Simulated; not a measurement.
Formation energies at 0 K from r²SCAN (plane waves, PAW), against the elements in the same set-up, with no fitted corrections:

```tsv
phase	ΔH_f (eV/atom)
NbPd2, Immm (Nb on 2a, Pd on 4i)	-0.444
NbPd3, I4/mmm (Nb on 2a, Pd on 4d, Pd on 2b)	-0.446
Nb2Pd, Fmmm (Nb on 8i, Pd on 4a)	-0.248
```

Task: Is Nb2Pd, Fmmm (Nb on 8i, Pd on 4a) stable against these phases and the elements?

Result: The lowest competing mixture is 0.50 NbPd2 + 0.50 Nb (fractions of atoms) at -0.222 eV/atom, so it lies 26 meV/atom below it and is stable within this set. The full set behind this holds at least three quarters of the ordered compounds of these elements in the selection from the Crystallography Open Database that was checked; others could change the result.

Standing as an ambient phase not checked: Nb2Pd, Fmmm (Nb on 8i, Pd on 4a); NbPd2, Immm (Nb on 2a, Pd on 4i); NbPd3, I4/mmm (Nb on 2a, Pd on 4d, Pd on 2b). Perhaps ordered models of mixed-site phases: Nb2Pd, Fmmm (Nb on 8i, Pd on 4a); NbPd2, Immm (Nb on 2a, Pd on 4i). All cells were relaxed under the symmetry of their starts (and spin orders); stability against distortions was not tested throughout. Rows with no word on spin ran without spin polarisation. Scalar-relativistic: spin–orbit coupling is off unless named, which matters more the heavier the elements.

Potentials: the later of the program's two PAW sets.

Formation energies count from the lowest solids of the elements computed at the same level, not from gases.
